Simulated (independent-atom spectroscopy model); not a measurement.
Calculated for a thin film: kinematic factor at the mean atomic weight, Rutherford cross section in the laboratory frame with L'Ecuyer screening, area = atoms × cross section. Energy loss, isotope splitting and nuclear resonances are left out, resolution is ideal, and atoms about as light as the ion give no peak. Conditions: 0.1 MeV ¹H ions, scattering angle 150°.

Q: Which composition gives this spectrum?

```csv
energy (keV),relative intensity
95.1,26.5
96.5,50.0
97.7,100.0
```

In this model the signal per atom, relative to the largest, is 0.265 for the peak at 95.1, 0.500 for the peak at 96.5, 1.00 for the peak at 97.7.

A. HoAsPd
B. Ho₂As₃Pd₂
C. Ho₂AsPd₂
D. Ho₂AsPd

A: A. Assignments: 95.1 As, 96.5 Pd, 97.7 Ho. Intensity over signal per atom gives As 26.5/0.265 ≈ 100, Pd 50.0/0.500 ≈ 100, Ho 100.0/1.00 ≈ 100, in the ratio 1 : 1 : 1.
